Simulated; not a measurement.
A starting guess for BAs:

```yaml
crystal:
  lattice:
    - [0.00000, 2.42296, 2.42296]
    - [2.42296, 0.00000, 2.42296]
    - [2.42296, 2.42296, 0.00000]
  atoms:
    - { symbol: As, position: [0.75000, 0.75000, 0.75000] }
    - { symbol: B, position: [0.00000, 0.00000, 0.00000] }
```

Problem. What pressure does the unnamed program at the PBEsol level (PAW) find here?

Solution. -6.2 GPa.

Problem. Cell and atoms are relaxed under the start's symmetry. What changes?

Solution. The volume shrinks by 4.7 % and the energy changes by -14 meV/atom; space group F-43m. Structure at the end of this first relaxation, on a coarse k-mesh:
```yaml
crystal:
  lattice:
    - [0.00000, 2.38409, 2.38409]
    - [2.38409, 0.00000, 2.38409]
    - [2.38409, 2.38409, 0.00000]
  atoms:
    - { symbol: As, position: [0.75000, 0.75000, 0.75000] }
    - { symbol: B, position: [0.00000, 0.00000, 0.00000] }
```

The PBEsol relaxation kept the symmetry of its start.

Potentials: the later of the program's two PAW sets.
